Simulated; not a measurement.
Question: Each is relaxed and computed with DFT-PBE with PAW potentials. Which is the only one with a gap?
A) WC, P2_13 (W on 4a, C on 4a)
B) SiC, 6H polytype
C) Y2Si, P-62m (Y on 3f, Y on 3g, Si on 1b, Si on 2c)
D) TaSi2, P6_222 (Ta on 3d, Si on 6j)

Answer: B, SiC, 6H polytype. SiC: gap 2.02 eV (indirect); WC: metal; TaSi2: metal; Y2Si: metal. Constructed cells (a structure type filled with these elements, in neither database checked): WC, P2_13 (W on 4a, C on 4a); Y2Si, P-62m (Y on 3f, Y on 3g, Si on 1b, Si on 2c). Not the usual ambient phase: WC, P2_13 (W on 4a, C on 4a). All cells were relaxed under the symmetry of their starts (and spin orders); stability against distortions was not tested throughout. Rows with no word on spin ran without spin polarisation. Spin–orbit coupling is left out wherever it is not named.

Potentials: the later of the program's two PAW sets.
